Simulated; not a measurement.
SrAgSF in space group P4/nmm (No. 129; Sr on 2c, Ag on 2b, S on 2c, F on 2a) at seven volumes, LDA (plane waves, PAW), shape and atoms relaxed at each. One row is withheld.

```json
[
 {"V (Å³/atom)": "15.819", "P (GPa)": "8.84", "gap on the k-mesh (eV)": "1.44"},
 {"V (Å³/atom)": "16.340", "P (GPa)": "5.40", "gap on the k-mesh (eV)": "1.37"},
 {"V (Å³/atom)": "16.862", "P (GPa)": "2.47", "gap on the k-mesh (eV)": "1.29"},
 {"V (Å³/atom)": "17.383", "P (GPa)": "0.01", "gap on the k-mesh (eV)": "1.22"},
 {"V (Å³/atom)": "17.905", "P (GPa)": "-2.08", "gap on the k-mesh (eV)": "1.14"},
 {"V (Å³/atom)": "18.426", "P (GPa)": "?", "gap on the k-mesh (eV)": "?"},
 {"V (Å³/atom)": "18.948", "P (GPa)": "-5.32", "gap on the k-mesh (eV)": "0.99"}
]
```

Task: Fit the shown pressures and predict the withheld one.

Result: P = (3/2)B₀(x^(7/2) − x^(5/2))[1 + (3/4)(B′ − 4)(x − 1)] with x = (V₀/V)^(2/3). Least squares on the six rows gives V₀ = 17.385 Å³/atom, B₀ = 75.3 GPa, B′ = 4.60. At V = 18.426, x = 0.9620 and P = -3.83 GPa. The run itself gave -3.83 GPa.

Task: Do the same for the gap.

Result: A parabola in y = ln(V/V₀) gives E_g = 1.22 + (-2.5)y + (-2)y² eV; at y = 0.0582 that is 1.07 eV. The run gave 1.07 eV.

The first step of the workflow began from a Materials Project structure, measured or hypothetical; the Crystallography Open Database copy checked does not list it. Its standing as an ambient phase is unchecked. The cell was relaxed with LDA under the symmetry of its start; phonons on a q-mesh show no instability. No spin polarisation was allowed. Spin–orbit coupling is left out wherever it is not named.

Potentials: the later of the program's two PAW sets.
